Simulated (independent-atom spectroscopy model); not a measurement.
**X-ray reflectivity of Ag / MoS₂ / TaN / Si**

Simulated: specular X-ray reflectivity by Parratt recursion with Névot-Croce roughness and Henke factors; no beam divergence or background; θ is the grazing angle of incidence, not 2θ. Photon energy 10000 eV; layers from the top.

```tsv
layer	density (g/cm³)	thickness (nm)	roughness of its top (nm)
Ag	9.39	5.25	0.57
MoS₂	4.68	1.76	0.59
TaN	13.48	31.7	0.45
Si	2.33	substrate	0.52
```

```
θ (°)  log₁₀ R
 0.07    -0.01
 0.09    -0.02
 0.11    -0.02
 0.13    -0.02
 0.15    -0.03
 0.17    -0.03
 0.19    -0.04
 0.21    -0.05
 0.23    -0.06
 0.25    -0.07
 0.27    -0.09
 0.29    -0.11
 0.31    -0.16
 0.33    -0.26
 0.35    -0.50
 0.37    -1.06
 0.39    -1.77
 0.41    -1.64
 0.43    -1.55
 0.45    -1.50
 0.47    -1.28
 0.49    -1.38
 0.51    -1.51
 0.53    -1.37
 0.55    -1.39
 0.57    -1.63
 0.59    -1.74
 0.61    -1.63
 0.63    -1.71
 0.65    -2.05
 0.67    -2.29
 0.69    -2.16
 0.71    -2.22
 0.73    -2.66
 0.75    -3.64
 0.77    -3.27
 0.79    -3.18
 0.81    -3.43
 0.83    -3.26
 0.85    -3.18
 0.87    -3.61
 0.89    -3.56
 0.91    -2.89
 0.93    -2.69
 0.95    -2.82
 0.97    -3.13
 0.99    -2.98
 1.01    -2.71
 1.03    -2.69
 1.05    -2.92
```

The reflectivity stays below one half from 0.35° on. Away from its ends the grid shows 8 minima deeper than 0.02 in log₁₀ R, and log₁₀ R is -2.9 at 1.05°.
